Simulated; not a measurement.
SnS:
```yaml
crystal:
  lattice:
    - [11.41056, 0.00000, 0.00000]
    - [0.00000, 3.95954, 0.00000]
    - [0.00000, 0.00000, 4.52712]
  atoms:
    - { symbol: Sn, position: [0.62256, 0.25000, 0.36117] }
    - { symbol: Sn, position: [0.37744, 0.75000, 0.63883] }
    - { symbol: Sn, position: [0.87744, 0.75000, 0.86117] }
    - { symbol: Sn, position: [0.12256, 0.25000, 0.13883] }
    - { symbol: S, position: [0.34804, 0.25000, 0.01773] }
    - { symbol: S, position: [0.65196, 0.75000, 0.98227] }
    - { symbol: S, position: [0.15196, 0.75000, 0.51773] }
    - { symbol: S, position: [0.84804, 0.25000, 0.48227] }
```

The unnamed program at the r²SCAN+D4 level (PAW) gives a gap of 1.19 eV without spin–orbit coupling, maximum on the Γ–Z line, 91 % of the way from Γ, minimum on the Y–Γ line, 32 % of the way from Y.

What happens when spin–orbit coupling is switched on?

The gap shrinks by 0.01 eV, to 1.18 eV; maximum on the Γ–Z line, 91 % of the way from Γ, minimum on the Y–Γ line, 32 % of the way from Y.

Give the electron effective mass with spin–orbit coupling.

0.21, 0.24, 0.50 mₑ (principal values).

Give the hole effective mass with spin–orbit coupling.

0.30, 0.50, 3.9 mₑ (principal values).

Space group Pnma. The cell was relaxed with r²SCAN+D4 under the symmetry of its start; of distortions, only those at the zone centre were tested.

Potentials: the earlier of the program's two PAW sets.
